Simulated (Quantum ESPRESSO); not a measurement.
```xyz
17
Lattice="0.0000 5.0445 4.8946 5.0445 0.0000 4.8946 5.0445 5.0445 0.0000" Properties=species:S:1:pos:R:3 pbc="T T T"
Sn     0.0000     0.0000     0.0000
H      1.9265     3.1179     1.8513
H      8.1624     6.9710     7.9379
H      6.9710     6.9710     6.7459
H      3.1179     3.1179     3.0433
H      3.1179     1.9265     1.8513
H      6.9710     8.1624     7.9379
H      8.1624     8.1624     6.7459
H      1.9265     1.9265     3.0433
N      2.5222     2.5222     2.4473
N      7.5667     7.5667     7.3419
Cl     5.0445     2.4658     4.8946
Cl     5.0445     7.6231     4.8946
Cl     7.6231     5.0445     4.8946
Cl     2.4658     5.0445     4.8946
Cl     5.0445     5.0445     2.4526
Cl     5.0445     5.0445     7.3367
```
The cell was made here from a computed Materials Project entry: strained by -2 % along the cube axis and by +1 % across it, atoms relaxed (PBE without dispersion, pw.x of a modified build of Quantum ESPRESSO, symmetry kept). The parent is SnH8(NCl3)2 in Fm-3m; whether this form has been observed was not checked. Stability against distortions was not tested.

A lattice sum over point charges, one formal value an element (Sn +4, H +1, N -3, Cl -1), with no Sternheimer factor, costs far less than a self-consistent run. Taken along the main axis of each site's self-consistent tensor, it gives:

| site | V along that axis, point charges (a.u.) |
|---|---|
| Sn (atom 1) | -0.001 |
| H (atoms 2, 3, 4, 5, 6, 7, …) | -0.732 |
| Cl1 (atoms 12, 13, 14, 15) | 0.055 |
| Cl2 (atoms 16, 17) | 0.057 |

How do the values of the PAW reconstruction of the field gradient on a scalar-relativistic PBE ground state (Quantum ESPRESSO, JTH datasets) compare?


```tsv
site	Vzz, PAW (a.u.)	PAW over point charges
Sn	-0.113	–
H	0.307	-0.4
Cl1	1.676	30
Cl2	1.732	30
```
Along that axis the sign differs on H.  Cores are frozen. Against all-electron runs on small test molecules, this scheme's |Vzz| missed by −3 to +1 % on H, −3 to −9 % on Cl. Sn had no test against all-electron runs. Spin–orbit coupling is left out, a limit on Sn.
